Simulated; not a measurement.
# Relaxing a structure of TiO₂

The start is a generated cell, TiO2 placed in the cotunnite structure type. The structure is fully relaxed (lattice and positions, P = 0) with r2SCAN (plane waves to 500 eV, PAW, scalar-relativistic). The first steps use a 5×8×4 k-mesh.

Starting cell:
```
TiO2
1.0
    5.31058     0.00000     0.00000
    0.00000     3.15984     0.00000
    0.00000     0.00000     6.30350
Ti O
4 8
Direct
  0.73770   0.25000   0.59590
  0.23770   0.25000   0.90410
  0.26230   0.75000   0.40410
  0.76230   0.75000   0.09590
  0.62500   0.25000   0.92170
  0.12500   0.25000   0.57830
  0.37500   0.75000   0.07830
  0.87500   0.75000   0.42170
  0.52020   0.25000   0.33700
  0.02020   0.25000   0.16300
  0.47980   0.75000   0.66300
  0.97980   0.75000   0.83700
```

Question: By how much does the energy per atom fall from start to end?

Answer: 0.052 eV/atom.

Question: How does the volume per atom move from start to end?

Answer: -3.2 %, from 8.81 to 8.53 Å³/atom.

Question: How do the shortest distances between atoms change?

Answer: The closest pairs of elements (up to four, under 3.6 Å), start → end: O–Ti 2.00 → 2.00 Å; O–O 2.29 → 2.36 Å; Ti–Ti 3.16 → 3.16 Å.

Question: Is the relaxed structure metallic? Give its gap.

Answer: 2.25 eV, indirect (valence top at Γ, conduction bottom at k = (0, 0.125, 0)) (no spin-orbit coupling).

Question: Give the final cell and atomic positions.

Answer: 
Space group Pnma (No. 62); a = 5.183 Å, b = 3.158 Å, c = 6.255 Å, α = 90.00°, β = 90.00°, γ = 90.00°

| atom | site | symmetry | x | y | z |
|---|---|---|---|---|---|
| Ti | 4c | .m. | 0.2461 | 0.2500 | 0.1025 |
| O | 4c | .m. | 0.1355 | 0.2500 | 0.4163 |
| O | 4c | .m. | 0.0123 | 0.2500 | 0.8481 |

The space group stays Pnma (No. 62) (the run could not lower it); the end is AFLOW prototype A2B_oP12_62_2c_c (C23, as in PbCl2), with 12 atoms in the primitive cell. Final values are on a 5×8×5 k-mesh of the relaxed cell. No spin polarisation in the result.

The run could not lose the symmetry of its start; a randomly shaken copy of 12 atoms returns to this structure.

The first start was generated by placing the elements on the sites of a structure type. A measured structure of TiO2 has the same space group, Pnma (No. 62); the sites were not compared with it. Another known form has space group No. 61.
